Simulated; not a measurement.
**How far is this TeAs3F from the hull?**

Method: DFT PBE, scalar-relativistic, plane waves, PAW. Settings: cutoff 420 eV, Γ-centred meshes spaced at most about 0.3 Å⁻¹, and about 0.25 Å⁻¹ or finer for metals (2π included), Gaussian smearing. No spin polarisation.

Formation energies are uncorrected and refer to the elements' standard structures at the same level (F₂ as a molecule).

All energies are static (0 K, no zero-point motion). Weakly bound directions are ill-defined at this level, which has no dispersion term (AsF3 Pna2_1, Te3As2 C2/m). These runs have no spin–orbit coupling, which can matter for Te. The reference forms of As and Te are held partly by dispersion forces, which this level lacks.

The competitors are the elements and 7 reference phases of this chemical system (from databases or known types: AsF3, AsF5, Te3As2, TeAs, TeAs2, TeF4, TeF6), relaxed at the same level; some compounds that the Crystallography Open Database lists (TeAsF5) aren't among them, so the margin is a lower bound.

The candidate was reached from: random cell.

```cif
data_structure
_symmetry_space_group_name_H-M 'P6/mmm'
_symmetry_Int_Tables_number 191
_cell_length_a 7.5752
_cell_length_b 7.5752
_cell_length_c 8.9237
_cell_angle_alpha 90.000
_cell_angle_beta 90.000
_cell_angle_gamma 120.000
_cell_volume 443.47
loop_
_atom_site_label
_atom_site_type_symbol
_atom_site_symmetry_multiplicity
_atom_site_Wyckoff_symbol
_atom_site_fract_x
_atom_site_fract_y
_atom_site_fract_z
_atom_site_occupancy
Te1 Te 1 b 0.00000 0.00000 0.50000 1
Te2 Te 1 a 0.00000 0.00000 0.00000 1
As1 As 6 m 0.78088 0.21912 0.50000 1
F1 F 2 e 0.00000 0.00000 0.75527 1
```

The lowest competing mixture at this composition:

| phase | space group | source | share of atoms | ΔE_f (eV/atom) |
| --- | --- | --- | --- | --- |
| As | - | element | 0.4000 | -0.0010 |
| AsF3 | Pna2_1 (No. 33) | Materials Project | 0.2667 | -2.154 |
| Te3As2 | C2/m (No. 12) | COD | 0.3333 | -0.016 |

The lowest database cell of As (-0.0010) lies slightly below the reference, hence the non-zero entry.

Question: What are the hull's energy here, the candidate's formation energy and its margin?

Answer: The hull lies at -0.580 eV/atom, the weighted sum of the last column. The candidate has 0.219 eV/atom, which is at least 0.80 eV/atom above it. The candidate matches no cell in the subsets of the Crystallography Open Database and the Materials Project at hand. The margin is far too high for a likely synthesis. It holds As–As units of three or more atoms (shortest 2.60 Å).
